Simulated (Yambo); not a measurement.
Absorption of a free-standing WCu$_{2}$S$_{4}$ monolayer (symmetry P-42m, slab cell 15.6 Å high) with and without the electron-hole interaction (Yambo, PBEsol bands; 8×8×1 mesh, 19 valence and 7 conduction bands, static screening with 124 bands and a 3 Ry block, scissor 1.98 eV, Tamm-Dancoff, stochastic integration of W near q = 0; field along x).

```tsv
E (eV)	Im α, BSE (Å)	Im α, independent quasiparticles (Å)
1.51	0.06	0.03
1.61	0.06	0.03
1.71	0.07	0.03
1.81	0.08	0.03
1.91	0.09	0.03
2.01	0.10	0.03
2.11	0.12	0.04
2.21	0.14	0.04
2.31	0.18	0.04
2.41	0.23	0.05
2.51	0.35	0.05
2.61	0.63	0.05
2.71	0.76	0.06
2.82	0.68	0.06
2.92	0.98	0.07
3.02	1.54	0.08
3.12	2.13	0.09
3.22	2.84	0.10
3.32	3.96	0.12
3.42	6.65	0.14
3.52	5.64	0.16
3.62	3.47	0.20
3.72	2.66	0.25
3.82	2.49	0.35
3.92	2.86	0.53
4.02	4.20	0.93
4.12	6.21	1.76
4.22	5.92	3.03
4.32	3.41	2.85
4.42	2.04	2.41
4.52	1.51	2.36
4.63	1.42	2.87
4.73	1.32	3.34
4.83	1.38	3.92
4.93	1.33	4.23
5.03	1.28	4.24
5.13	1.51	4.06
5.23	1.63	3.45
5.33	1.49	3.58
5.43	1.29	3.41
5.53	1.21	2.97
5.63	1.42	3.04
5.73	1.54	3.01
5.83	1.37	3.45
5.93	1.06	3.83
6.03	0.99	3.70
6.13	0.94	3.84
6.23	0.82	3.87
6.33	0.92	3.43
6.44	1.13	3.04
6.54	1.16	2.80
6.64	1.26	2.72
6.74	1.62	2.54
6.84	2.17	2.57
6.94	1.86	2.72
7.04	1.83	3.20
7.14	1.81	3.05
7.24	1.92	2.42
7.34	2.03	2.12
7.44	1.81	1.75
7.54	1.66	1.60
7.64	1.81	1.57
7.74	2.03	1.65
7.84	2.70	1.86
7.94	2.81	2.00
8.04	3.09	2.05
```

The scissor comes from a G0W0 run whose convergence isn't established. Broadening 0.1 eV. The band window holds all transitions up to 8.1 eV. Fine structure above the onset can come from the mesh.

Without spin-orbit coupling, band edges of such heavy elements can be off by tenths of an eV. The 3d shell has no Hubbard U; the runs are without spin polarisation, and magnetic order was not tried.

Geometry relaxed with PBEsol; primitive cell a = 5.3619 Å, b = 5.3619 Å, c = 15.6000 Å, α = 90.00°, β = 90.00°, γ = 90.00°.

This is a model layer cut from the bulk structure; whether it is stable on its own was not checked.
